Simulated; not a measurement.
Molecular dynamics on a 2×2×2 supercell (16 atoms) of ZnS (CsCl type), relaxed with r2SCAN. Forces come from PBEsol: a Nosé-Hoover thermostat at fixed volume, 1700 K, steps of 1 fs. Classical nuclei, no spin polarisation; a few dozen steps show the first response, not equilibrium. The structure comes from a prototype and may be hypothetical.

```yaml
crystal:
  lattice:
    - [6.3584677178, 0.0, 0.0]
    - [0.0, 6.3584677178, 0.0]
    - [0.0, 0.0, 6.3584677178]
  atoms:
    - { symbol: Zn, position: [0.0, 0.0, 0.0] }
    - { symbol: S, position: [0.25, 0.25, 0.25] }
    - { symbol: Zn, position: [0.0, 0.0, 0.5] }
    - { symbol: S, position: [0.25, 0.25, 0.75] }
    - { symbol: Zn, position: [0.0, 0.5, 0.0] }
    - { symbol: S, position: [0.25, 0.75, 0.25] }
    - { symbol: Zn, position: [0.0, 0.5, 0.5] }
    - { symbol: S, position: [0.25, 0.75, 0.75] }
    - { symbol: Zn, position: [0.5, 0.0, 0.0] }
    - { symbol: S, position: [0.75, 0.25, 0.25] }
    - { symbol: Zn, position: [0.5, 0.0, 0.5] }
    - { symbol: S, position: [0.75, 0.25, 0.75] }
    - { symbol: Zn, position: [0.5, 0.5, 0.0] }
    - { symbol: S, position: [0.75, 0.75, 0.25] }
    - { symbol: Zn, position: [0.5, 0.5, 0.5] }
    - { symbol: S, position: [0.75, 0.75, 0.75] }
kpoints:
  mp_grid: { grid: [2, 2, 2] }
hamiltonian:
  xc: pbesol
scf:
  occupations: { method: fermi_dirac, width: 0.146 }
md:
  ensemble: nvt_nose_hoover
  temperature: 1700
  timestep: 1.0
  n_steps: 40
  initial_velocities: maxwell_boltzmann
  seed: 6638
```

Command: `dft run input.yaml --threads 4 --pin off --max-ram 3686MiB --backend cpu --events-out ev --progress --plain --runs-dir out`. Wall time 76 s on 4 threads of Arm Neoverse V2, on a shared host, load about 0.7 per core; peak host memory 0.95 GiB.

```
step  t (fs)  T (K)  free energy F from step 0 (meV/atom)  kinetic energy (meV/atom)  largest force (eV/Å)
   0       0   1700                                   0.0                      206.0                  0.00
   1       1   1701                                  -0.1                      206.1                  0.12
   2       2   1703                                  -0.3                      206.3                  0.23
   3       3   1706                                  -0.7                      206.7                  0.35
   4       4   1710                                  -1.2                      207.3                  0.46
   5       5   1716                                  -2.0                      208.0                  0.58
   6       6   1724                                  -2.9                      208.9                  0.69
   7       7   1733                                  -4.0                      210.0                  0.81
   8       8   1743                                  -5.3                      211.3                  0.93
   9       9   1756                                  -6.8                      212.8                  1.04
  10      10   1771                                  -8.6                      214.6                  1.16
  11      11   1788                                 -10.6                      216.6                  1.27
  12      12   1807                                 -13.0                      219.0                  1.38
  13      13   1829                                 -15.7                      221.7                  1.49
  14      14   1854                                 -18.7                      224.7                  1.60
  15      15   1882                                 -22.1                      228.0                  1.70
  16      16   1913                                 -25.9                      231.8                  1.80
  17      17   1947                                 -30.1                      236.0                  1.89
  18      18   1985                                 -34.7                      240.6                  1.97
  19      19   2026                                 -39.8                      245.6                  2.04
  20      20   2071                                 -45.2                      251.0                  2.11
  21      21   2119                                 -51.1                      256.8                  2.17
  22      22   2170                                 -57.4                      262.9                  2.21
  23      23   2224                                 -64.0                      269.4                  2.26
  24      24   2280                                 -70.9                      276.3                  2.29
  25      25   2338                                 -78.2                      283.3                  2.32
  26      26   2398                                 -85.6                      290.6                  2.36
  27      27   2460                                 -93.3                      298.1                  2.42
  28      28   2522                                -101.0                      305.6                  2.46
  29      29   2584                                -108.9                      313.2                  2.50
  30      30   2647                                -116.7                      320.7                  2.53
  31      31   2708                                -124.5                      328.2                  2.60
  32      32   2768                                -132.2                      335.4                  2.68
  33      33   2827                                -139.8                      342.5                  2.77
  34      34   2883                                -147.1                      349.4                  2.88
  35      35   2937                                -154.3                      355.9                  3.00
  36      36   2989                                -161.1                      362.2                  3.12
  37      37   3037                                -167.7                      368.0                  3.24
  38      38   3083                                -174.0                      373.5                  3.35
  39      39   3125                                -180.0                      378.7                  3.45
  40      40   3164                                -185.6                      383.4                  3.54
```

The temperature goes from 1700 K to 3164 K in 40 fs. The free energy ends below that of the starting lattice, which is therefore no minimum: the cell is distorting and heats up. By the last step the atoms have moved 0.42 Å in the root mean square, the drift of the whole cell taken out, 0.79 Å at most.

Positions (Å) and forces (eV/Å) at step 40:
```
Zn   0.417  -0.114   0.086    -2.307  -1.594   2.052
S    1.488   1.926   2.359     1.795  -1.281  -0.360
Zn  -0.007  -0.145   3.326    -0.289   0.278  -0.268
S    1.416   1.350   5.410     1.587   3.151  -0.236
Zn   0.023   3.337  -0.077    -0.332  -0.227  -0.170
S    1.727   4.894   1.601    -0.406   0.937  -1.286
Zn  -0.074   3.170   2.982    -1.760   1.037   0.737
S    1.438   4.878   4.721    -0.522  -1.324  -1.394
Zn   3.082  -0.284  -0.110    -0.325   1.151   0.852
S    4.902   1.353   1.313     0.083  -0.208  -0.912
Zn   3.252   0.284   2.978     0.224  -0.168  -0.198
S    4.626   1.634   4.459    -0.182   0.386  -0.560
Zn   2.918   3.211  -0.357     0.363  -0.306  -0.121
S    4.607   4.648   2.056     1.675   0.318   0.818
Zn   3.392   3.164   3.017    -0.702  -1.100   0.584
S    4.645   4.940   5.292     1.097  -1.051   0.463
```
